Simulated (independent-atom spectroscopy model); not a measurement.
Simulated: angle-resolved photoelectron peak ratio of a uniform film on a substrate, with effective attenuation lengths from TPP-2M inelastic mean free paths (nominal band gaps) corrected for elastic scattering by the single-scattering albedo, Dirac-Hartree-Slater cross sections, magic-angle geometry in the dipole approximation. Angles are from the surface normal. Film TaN (14.16 g/cm³) on SrTiO₃ (5.12 g/cm³), photon energy 5414.7 eV, peaks Ta 3d5/2 (film) and Ti 1s (substrate).

Attenuation lengths: 3.42 nm for the film peak in the film, 0.666 nm for the substrate peak in the film and 0.856 nm in the substrate.

**Question.** The model is R = R∞·[1 − exp(−d/(L_f cos θ))]/exp(−d/(L_s cos θ)), with L_f and L_s the lengths of the film and substrate peaks in the film, and R∞ = 7.622 the ratio of the two bulk signals. How thick is the film?

```
emission angle (°)  film/substrate ratio
                 0                  2.50
                10                  2.57
                20                  2.79
                30                  3.24
                40                  4.09
                45                  4.80
                50                  5.86
                55                  7.54
```

**Answer.** d = 0.54 nm. At normal emission 1 − exp(−d/L_f) = 0.146 and exp(−d/L_s) = 0.444, which gives R ≈ 2.50.
